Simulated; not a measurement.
MnO₂:
```cif
data_Mn4O8
_chemical_formula_sum 'Mn4 O8'
_space_group_name_H-M_alt 'P 1'
_space_group_IT_number 1
_cell_length_a 2.82911
_cell_length_b 4.50422
_cell_length_c 9.18608
_cell_angle_alpha 90.000
_cell_angle_beta 90.000
_cell_angle_gamma 90.000
loop_
_space_group_symop_operation_xyz
  'x, y, z'
loop_
_atom_site_label
_atom_site_type_symbol
_atom_site_fract_x
_atom_site_fract_y
_atom_site_fract_z
_atom_site_occupancy
Mn1 Mn 0.50000 0.72531 0.63571 1
Mn2 Mn 0.00000 0.77469 0.36429 1
Mn3 Mn 0.00000 0.22531 0.86429 1
Mn4 Mn 0.50000 0.27469 0.13571 1
O1 O 0.50000 0.43976 0.78067 1
O2 O 0.00000 0.06024 0.21933 1
O3 O 0.00000 0.93976 0.71933 1
O4 O 0.50000 0.56024 0.28067 1
O5 O 0.50000 0.03935 0.96382 1
O6 O 0.00000 0.46065 0.03618 1
O7 O 0.00000 0.53935 0.53618 1
O8 O 0.50000 0.96065 0.46382 1
```
The run started spin-polarised and ended in collinear antiferromagnetic order, with Mn1 and Mn4 antiparallel to Mn2 and Mn3.

Relaxed with PBEsol.

Which orbitals make up the states near the band edges in DFT-PBEsol with PAW potentials?

Top 1 eV of the valence band: Mn 3d 54 %, O 2p 44 %. Bottom 1 eV of the conduction band: Mn 3d 79 %, O 2p 19 %. Projections are on Löwdin-orthogonalised atomic valence shells; empty p or d shells of many metals are not among them.

Tabulate the density of states.

States/eV per cell of 12 atoms, in 0.25 eV bins, energy from the valence-band maximum.

```
E (eV)  total  O 2p  Mn 3d  O 2s
------  -----  ----  -----  ----
-7.58    0.00  0.00   0.00  0.00
-7.33    0.71  0.47   0.19  0.01
-7.08    2.35  1.52   0.69  0.04
-6.83    5.99  3.95   1.72  0.07
-6.58   10.41  6.76   3.16  0.10
-6.33   10.65  6.93   3.34  0.12
-6.08   12.21  7.97   3.92  0.08
-5.83   15.26  9.68   5.16  0.13
-5.58    6.99  4.09   2.75  0.07
-5.33    6.77  4.49   1.99  0.12
-5.08    7.69  4.85   2.58  0.13
-4.83    7.71  5.24   2.14  0.16
-4.58    8.32  5.86   2.11  0.17
-4.33    5.24  3.58   1.45  0.11
-4.08    8.43  5.96   2.13  0.16
-3.83   11.23  7.91   2.93  0.17
-3.58    9.92  7.25   2.36  0.13
-3.33   11.84  9.02   2.47  0.14
-3.08    7.83  5.77   1.83  0.10
-2.83    7.21  5.09   1.92  0.10
-2.58    8.30  6.11   1.98  0.11
-2.33    9.65  7.12   2.30  0.13
-2.08    9.46  7.04   2.20  0.11
-1.83    5.16  3.87   1.17  0.05
-1.58    5.51  2.36   3.06  0.03
-1.33   11.03  4.13   6.70  0.06
-1.08    9.61  3.99   5.45  0.05
-0.83    9.86  4.26   5.44  0.05
-0.58   10.11  4.47   5.47  0.06
-0.33    4.00  1.83   2.11  0.03
-0.08    0.56  0.26   0.29  0.00
0.17     0.00  0.00   0.00  0.00
0.42     0.00  0.00   0.00  0.00
0.67     1.39  0.17   1.20  0.00
0.92     5.91  1.12   4.66  0.06
1.17    11.03  2.12   8.58  0.20
1.42    13.59  2.56  10.70  0.21
1.67     7.03  1.61   5.25  0.08
1.92    10.16  2.61   7.14  0.28
2.17    10.80  3.40   6.76  0.51
2.42    12.78  4.45   7.60  0.57
2.67     3.83  1.55   2.13  0.10
2.92     1.96  0.90   1.02  0.02
3.17     1.51  0.73   0.77  0.01
3.42     4.12  1.37   2.48  0.19
3.67     9.59  3.46   5.60  0.38
3.92    13.89  5.65   7.80  0.28
4.17     4.14  1.78   2.27  0.05
4.42     0.27  0.12   0.14  0.00
4.67     0.00  0.00   0.00  0.00
4.92     0.00  0.00   0.00  0.00
5.17     0.00  0.00   0.00  0.00
5.42     0.00  0.00   0.00  0.00
```

Space group Pnma. The first step of the workflow began from a Materials Project structure, measured or hypothetical; the Crystallography Open Database files this formula in space group No. 62, but the cells were not matched. It is not the phase usual at ambient conditions (space group No. 136). The PBEsol relaxation kept the symmetry of its start, as lowered by the spin order; its stability against distortions is not shown here. Magnetic state: antiferromagnetic, chosen from 4 collinear starts compared on coarse meshes (ties went to the first, and starts can fall back to one state), not a proven ground state. No Hubbard U is applied.

Potentials: the later of the program's two PAW sets.
